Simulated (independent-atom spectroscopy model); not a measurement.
Simulated: angle-resolved photoelectron peak ratio of a uniform film on a substrate, with effective attenuation lengths from TPP-2M inelastic mean free paths (nominal band gaps) corrected for elastic scattering by the single-scattering albedo, Dirac-Hartree-Slater cross sections, magic-angle geometry in the dipole approximation. Angles are from the surface normal. Film InSb (5.23 g/cm³) on SiC (3.21 g/cm³), photon energy 1253.6 eV, peaks Sb 3d5/2 (film) and C 1s (substrate).

Attenuation lengths: 1.60 nm for the film peak in the film, 2.02 nm for the substrate peak in the film and 1.93 nm in the substrate.

Problem. The model is R = R∞·[1 − exp(−d/(L_f cos θ))]/exp(−d/(L_s cos θ)), with L_f and L_s the lengths of the film and substrate peaks in the film, and R∞ = 3.645 the ratio of the two bulk signals. How thick is the film?

| emission angle (°) | film/substrate ratio |
| --- | --- |
| 0 | 1.65 |
| 10 | 1.68 |
| 20 | 1.77 |
| 30 | 1.95 |
| 40 | 2.25 |
| 45 | 2.47 |
| 50 | 2.77 |
| 55 | 3.18 |

Solution. d = 0.64 nm. At normal emission 1 − exp(−d/L_f) = 0.330 and exp(−d/L_s) = 0.729, which gives R ≈ 1.65.
